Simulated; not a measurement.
InIr$_{3}$N (anti-perovskite), relaxed and computed with several functionals (plane waves, PAW).

```
functional  a (Å)  ΔH_f (eV/atom)  B₀ by P(V) fit (GPa)
----------  -----  --------------  --------------------
PBEsol      4.112            0.51                   266
r²SCAN      4.132            0.52                   258
PBE         4.161            0.57                   237
```

Typed or built starts, not in the databases checked: InIr3N, anti-perovskite. Began spin-polarised and lost the moments: InIr3N, anti-perovskite with PBEsol; InIr3N, anti-perovskite with r²SCAN; InIr3N, anti-perovskite with PBE. Unstable at this level: InIr3N, anti-perovskite with PBEsol. All cells were relaxed under the symmetry of their starts (and spin orders); stability against distortions was not tested throughout. Scalar-relativistic: spin–orbit coupling is off unless named, which matters more the heavier the elements.

Potentials: the later of the program's two PAW sets.

The program is a plane-wave DFT code.

Formation energies count from the lowest solids of the elements computed at the same level, not from gases.
